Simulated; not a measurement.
The relaxed structure here is a generated cell of Si: the first start was made by placing the elements on the sites of a structure type, and the end was not matched to a known phase here, so it may be hypothetical. Known forms of Si include space group No. 227.

The end point of a relaxation of Si. Space group P6₃/mmc (No. 194), AFLOW prototype A_hP6_194_h (as in C). All values below come from PBE (plane waves to 420 eV, PAW, scalar-relativistic).

```cif
data_Si6
_chemical_formula_sum 'Si6'
_space_group_name_H-M_alt 'P63/mmc'
_space_group_IT_number 194
_space_group_name_Hall '-P 6c 2c'
_cell_length_a 6.94135
_cell_length_b 6.94135
_cell_length_c 3.91148
_cell_angle_alpha 90.000
_cell_angle_beta 90.000
_cell_angle_gamma 120.000
loop_
_atom_site_label
_atom_site_type_symbol
_atom_site_symmetry_multiplicity
_atom_site_Wyckoff_symbol
_atom_site_fract_x
_atom_site_fract_y
_atom_site_fract_z
_atom_site_occupancy
Si1 Si 6 h 0.10590 0.55295 0.25000 1
```

- Volume per atom = 27.20 Å³
- Shortest distances = Si–Si 2.33 Å
- k-mesh = 6×6×9

No spin polarisation in the result.

The run could not lose the symmetry of its start, so the end can be a saddle point.
